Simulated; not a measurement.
A starting guess for YN:

```yaml
crystal:
  lattice:
    - [0.00000, 2.62327, 2.62327]
    - [2.62327, 0.00000, 2.62327]
    - [2.62327, 2.62327, 0.00000]
  atoms:
    - { symbol: N, position: [0.25000, 0.25000, 0.25000] }
    - { symbol: Y, position: [0.00000, 0.00000, 0.00000] }
```

Q: What pressure does DFT-r²SCAN with PAW potentials find here?

A: 1.4 GPa.

Q: Cell and atoms are relaxed under the start's symmetry. What changes?

A: The volume grows by 1.2 % and the energy changes by -1 meV/atom; space group F-43m. Structure at the end of this first relaxation, on an 8×8×8 k-mesh:
```yaml
crystal:
  lattice:
    - [0.00000, 2.63377, 2.63377]
    - [2.63377, 0.00000, 2.63377]
    - [2.63377, 2.63377, 0.00000]
  atoms:
    - { symbol: N, position: [0.25000, 0.25000, 0.25000] }
    - { symbol: Y, position: [0.00000, 0.00000, 0.00000] }
```

The start of the workflow was typed in or built on a structure type; the Crystallography Open Database copy checked does not list it. COD files the formula under space group No. 225, so this cell is another polymorph or a model. Its standing as an ambient phase is unchecked. Symmetry was held in the r²SCAN relaxation; its stability against distortions is not shown here. No spin polarisation was allowed.

Potentials: the later of the program's two PAW sets.
